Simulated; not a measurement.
AcBi (rocksalt structure)

Method: r²SCAN, scalar-relativistic; no spin polarisation; PAW, 600 eV, Γ-centred 8×8×8 mesh, 0.05 eV Gaussian smearing; PAW files: the program's generated set soft_2.

```cif
data_structure
_symmetry_space_group_name_H-M 'P 1'
_symmetry_Int_Tables_number 1
_cell_length_a 4.8816
_cell_length_b 4.8816
_cell_length_c 4.8816
_cell_angle_alpha 60.000
_cell_angle_beta 60.000
_cell_angle_gamma 60.000
_cell_volume 82.26
loop_
_atom_site_label
_atom_site_type_symbol
_atom_site_fract_x
_atom_site_fract_y
_atom_site_fract_z
_atom_site_occupancy
Ac1 Ac 0.50000 0.50000 0.50000 1
Bi1 Bi 0.00000 0.00000 0.00000 1
```

The cell came from substitution into a structure type; no database entry of this phase was matched, which doesn't show that none exists.

The cell above was scaled in volume, its shape and atoms being fixed by the lattice's symmetry. Energies are counted from the cell above.

The cell is relaxed to zero pressure at this level.

```json
{"V (Å³/atom)": "39.484", "ΔE (meV/atom)": "10.32", "P from the stress (GPa)": "2.08"}
{"V (Å³/atom)": "40.307", "ΔE (meV/atom)": "2.50", "P from the stress (GPa)": "0.99"}
{"V (Å³/atom)": "41.129", "ΔE (meV/atom)": "0.00", "P from the stress (GPa)": "0.00"}
{"V (Å³/atom)": "41.952", "ΔE (meV/atom)": "2.30", "P from the stress (GPa)": "-0.89"}
{"V (Å³/atom)": "42.774", "ΔE (meV/atom)": "8.95", "P from the stress (GPa)": "-1.69"}
{"V (Å³/atom)": "44.008", "ΔE (meV/atom)": "26.16", "P from the stress (GPa)": "-2.75"}
```

Q: Do the energies and the pressures agree? Compare −ΔE/ΔV between neighbouring points (1 meV/Å³ = 0.1602 GPa) with the mean of their pressures.

A: 
| interval (Å³/atom) | −ΔE/ΔV (GPa) | mean P (GPa) |
| --- | --- | --- |
| 39.48 to 40.31 | 1.5 | 1.5 |
| 40.31 to 41.13 | 0.5 | 0.5 |
| 41.13 to 41.95 | -0.4 | -0.4 |
| 41.95 to 42.77 | -1.3 | -1.3 |
| 42.77 to 44.01 | -2.2 | -2.2 |
They differ by 0.01 GPa at most.

Q: What do the two routes give for V0, B0 and B0′?

A: A third-order Birch–Murnaghan fit of the energies: V0 = 41.13 Å³/atom, B0 = 47 GPa, B0′ = 4.1. A polynomial of P in ln V, with B = −dP/d ln V at P = 0: V0 = 41.13 Å³/atom, B0 = 47 GPa, B0′ = 4.2.

Gaps on the mesh from the smallest volume to the largest (eV): metal, metal, 0.04, 0.07, 0.11, 0.16.

B0·V0 = 46.7 GPa × 41.13 Å³ = 12.00 eV/atom sets the scale: near the minimum ΔE ≈ ½ B0 V0 x², with x = V/V0 − 1, and a pressure of 0.5 GPa squeezes the volume by about 1 %. At the ends of the curve: x = −4.0 % predicts 9.6 meV/atom and the run gives 10.3; x = +7.0 % predicts 29.3 meV/atom and the run gives 26.2. Compression costs more and expansion less than the parabola says, since the crystal stiffens as it shrinks; B0′ measures that.

These numbers lack spin–orbit coupling. Spin–orbit coupling shifts the heavy anion's p levels by more than this gap and may close it.

Time and hardware: 6 of the runs behind this (r2SCAN single point; inputs of 2 atoms) took 6.8 to 31 s of wall time each (median 8.6 s), on 2 threads (processor not recorded). The program was a development build.
